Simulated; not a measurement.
Input and command of a plane-wave DFT calculation:

```yaml
crystal:
  lattice:
    - [6.8648951448, 0.0, 0.0]
    - [0.0, 6.8648951448, 0.0]
    - [0.0, 0.0, 25.4419713586]
  atoms:
    - { symbol: Li, position: [0.25, 0.75, 0.3144410426] }
    - { symbol: Li, position: [0.25, 0.25, 0.3144410426] }
    - { symbol: Li, position: [0.75, 0.75, 0.3144410426] }
    - { symbol: Li, position: [0.75, 0.25, 0.3144410426] }
    - { symbol: Li, position: [0.5, 0.5, 0.3818974422] }
    - { symbol: Li, position: [0.5, 0.0, 0.3818974422] }
    - { symbol: Li, position: [0.0, 0.5, 0.3818974422] }
    - { symbol: Li, position: [0.0, 0.0, 0.3818974422] }
    - { symbol: Li, position: [0.7547007271, 0.2648112542, 0.4458508945] }
    - { symbol: Li, position: [0.7286474304, 0.7204510951, 0.4408590412] }
    - { symbol: Li, position: [0.2356295498, 0.2264691457, 0.4640260306] }
    - { symbol: Li, position: [0.292739473, 0.7867018662, 0.462385839] }
    - { symbol: Li, position: [-0.0236948274, -0.0481381518, 0.4919765951] }
    - { symbol: Li, position: [-0.018368304, 0.5316750971, 0.5470022265] }
    - { symbol: Li, position: [0.5372219166, -0.0091724462, 0.5331792708] }
    - { symbol: Li, position: [0.4853152147, 0.4632539638, 0.5292731283] }
    - { symbol: V, position: [0.1591240966, 0.1240556248, 0.5676297062] }
    - { symbol: O, position: [0.2494174603, -0.0066657289, 0.5120723513] }
    - { symbol: Cl, position: [0.4686801526, 0.2380084243, 0.5937942479] }
    - { symbol: Cl, position: [-0.1116647156, -0.11922361, 0.5745455887] }
    - { symbol: Cl, position: [-0.006392802, 0.3429529932, 0.6208966438] }
basis:
  ecutwfc: 420
kpoints:
  mp_grid: { grid: [3, 3, 1] }
hamiltonian:
  xc: pbe
scf:
  occupations: { method: gaussian, width: 0.1 }
output:
  forces: true
  eigenvalues: true
  write_density: true
  volumetric_format: npy
efield:
  axis: 3
  dipole_correction: true
  ramp_width: 0.04
```

```bash
dft run input.yaml --threads 2 --pin off --max-ram 5120MiB --backend cpu --events-out ev --progress --plain --runs-dir out
```

Processor: Arm Neoverse V1, 2 threads, on a host shared with other jobs.

Task: Estimate time, memory and problem size.

Result: About 30 s on 2 threads of Arm Neoverse V1, with other jobs on the host, peak memory 1.4 GiB. It solves 65 bands at 5 k points (the mesh reduced by the symmetry that the task leaves, which can be less than the crystal's) with about 23537 plane waves, in 12 SCF iterations.
